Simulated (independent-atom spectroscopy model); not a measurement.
# X-ray reflectivity of TiN / SiO₂ / SiC

Simulated: specular X-ray reflectivity by Parratt recursion with Névot-Croce roughness and Henke factors; no beam divergence or background; θ is the grazing angle of incidence, not 2θ. Photon energy 6930.3 eV; layers from the top.

```csv
layer,density (g/cm³),thickness (nm),roughness of its top (nm)
TiN,4.53,15.9,0.97
SiO₂,2.08,6.63,0.64
SiC,3.21,substrate,0.74
```

(θ (°), log₁₀ R): (0.100, -0.02), (0.150, -0.04), (0.200, -0.05), (0.250, -0.08), (0.300, -0.21), (0.350, -0.33), (0.400, -0.68), (0.450, -1.72), (0.500, -1.93), (0.550, -1.58), (0.600, -1.78), (0.650, -2.33), (0.700, -2.99), (0.750, -2.98), (0.800, -2.93), (0.850, -2.90), (0.900, -2.89), (0.950, -3.07), (1.000, -3.64), (1.050, -5.64), (1.100, -3.70), (1.150, -3.41), (1.200, -3.50), (1.250, -3.92), (1.300, -5.02), (1.350, -4.98), (1.400, -4.42), (1.450, -4.40), (1.500, -4.60), (1.550, -4.88), (1.600, -5.27), (1.650, -6.22), (1.700, -5.90), (1.750, -5.21), (1.800, -5.03), (1.850, -5.12), (1.900, -5.43), (1.950, -5.86), (2.000, -5.86), (2.050, -5.71), (2.100, -5.76), (2.150, -6.00), (2.200, -6.42), (2.250, -6.95), (2.300, -7.15), (2.350, -6.96), (2.400, -6.78), (2.450, -6.72), (2.500, -6.77), (2.550, -6.92)

The reflectivity stays below one half from 0.35° on. Away from its ends the grid shows 7 minima deeper than 0.02 in log₁₀ R, and log₁₀ R is -6.9 at 2.55°.
